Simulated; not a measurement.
Ti$_{2}$NiS$_{4}$:
```
CELL_PARAMETERS angstrom
      6.37804     1.70540     0.00000
     -6.37804     1.70540     0.00000
     -2.72244     0.00000     5.23472
ATOMIC_POSITIONS crystal
  Ti 0.25743 0.74257 0.26399
  Ti 0.74257 0.25743 0.73601
  Ni 0.00000 0.00000 0.00000
  S  0.12009 0.87991 0.44717
  S  0.87991 0.12009 0.55283
  S  0.37574 0.62426 0.03820
  S  0.62426 0.37574 0.96180
```
The run is spin-polarised; directions of the spins, atom by atom: ↓ ↓ ↑ 0 0 0 0.

Relaxed with r²SCAN. Special points in fractions of this cell's reciprocal vectors: Γ (0.000, 0.000, 0.000); C (0.273, 0.273, 0.000); C2 (-0.273, 0.727, 0.000); Y2 (-0.500, 0.500, 0.000); M2 (-0.500, 0.500, 0.500); D (-0.250, 0.750, 0.500); D2 (0.250, 0.250, 0.500); A (0.000, 0.000, 0.500); L2 (0.000, 0.500, 0.500); V2 (0.000, 0.500, 0.000).

Question: List the band energies nearest the Fermi level at these points for r²SCAN (plane waves, PAW).

Answer: In eV from the Fermi level; about four levels below and three above (degenerate sets whole), none deeper than 8.9 eV; points with the same levels are listed once.

```csv
k,below,above
Γ ↑,-1.24 -1.24 -0.94 -0.43,0.66 0.78 1.02
C ↑,-2.16 -2.13 -1.52 -1.42,0.95 1.02 1.25
Y2 ↑,-2.14 -2.08 -0.53 -0.42,0.38 0.54 0.58
M2 ↑,-1.86 -0.94 -0.38 -0.03,0.70 1.39 1.52
D ↑,-2.17 -2.16 -1.36 -1.12,0.08 0.09 1.75
A ↑,-2.07 -1.77 -1.39 -1.14,0.36 0.39 1.35
L2 ↑,-2.16 -1.15 -0.81 -0.40,0.29 1.73 1.77
V2 ↑,-2.19 -2.14 -1.73 -1.07,0.91 1.01 1.26
Γ ↓,-1.19 -1.19 -0.85 -0.35 -0.34,0.33 0.65 0.80
C ↓,-1.70 -1.58 -0.52 -0.03,0.56 0.61 1.09
Y2 ↓,-1.54 -0.37 -0.09 -0.06,0.62 0.80 0.98
M2 ↓,-1.63 -0.53 -0.10 -0.08,0.87 1.10 1.22
D ↓,-1.74 -1.60 -0.88 -0.58,0.47 0.87 1.16
A ↓,-1.25 -0.44 -0.43 -0.11,0.57 0.79 0.93
L2 ↓,-1.75 -1.59 -0.86 -0.53,0.45 0.90 1.16
V2 ↓,-1.90 -1.70 -1.59 -0.54,0.39 0.44 0.59
```

Space group C2/m. The workflow started from a Materials Project entry (that database holds measured and hypothetical structures alike); the Crystallography Open Database copy checked does not list it. Its standing as an ambient phase is unchecked. The cell was relaxed with r²SCAN under the symmetry of its start, which the spin order keeps; its stability against distortions is not shown here. The final state is ferrimagnetic, the only order run, not a proven ground state. Other orbital occupations within this spin state were not tried. No Hubbard U is applied. The compound may be a true metal, but semilocal functionals without U, or a wrong spin order, can also close a gap.

Potentials: the later of the program's two PAW sets.
